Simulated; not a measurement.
FeAs2 in space group Pnnm (No. 58; Fe on 2a, As on 4g) at seven volumes, the unnamed program at the r²SCAN level (PAW), shape and atoms relaxed at each. One row is withheld.

| V (Å³/atom) | P (GPa) | gap on the k-mesh (eV) |
|---|---|---|
| 13.647 | ? | ? |
| 14.097 | 10.60 | 0.58 |
| 14.547 | 4.85 | 0.56 |
| 14.997 | 0.00 | 0.53 |
| 15.447 | -4.10 | 0.50 |
| 15.897 | -7.56 | 0.47 |
| 16.347 | -10.46 | 0.45 |

### Question
Fit the shown pressures and predict the withheld one.

### Answer
P = (3/2)B₀(x^(7/2) − x^(5/2))[1 + (3/4)(B′ − 4)(x − 1)] with x = (V₀/V)^(2/3). Least squares on the six rows gives V₀ = 14.997 Å³/atom, B₀ = 148 GPa, B′ = 4.66. At V = 13.647, x = 1.0649 and P = 17.40 GPa. The run itself gave 17.42 GPa.

### Question
Do the same for the gap.

### Answer
A parabola in y = ln(V/V₀) gives E_g = 0.53 + (-0.9)y + (-1)y² eV; at y = -0.0943 that is 0.61 eV. The run gave 0.60 eV.

The first step of the workflow began from a Materials Project structure, measured or hypothetical; the Crystallography Open Database files this formula in space group No. 58, but the cells were not matched. Its standing as an ambient phase is unchecked. The r²SCAN relaxation kept the symmetry of its start; its stability against distortions is not shown here. No spin polarisation was allowed. Spin–orbit coupling is left out wherever it is not named.

Potentials: the later of the program's two PAW sets.
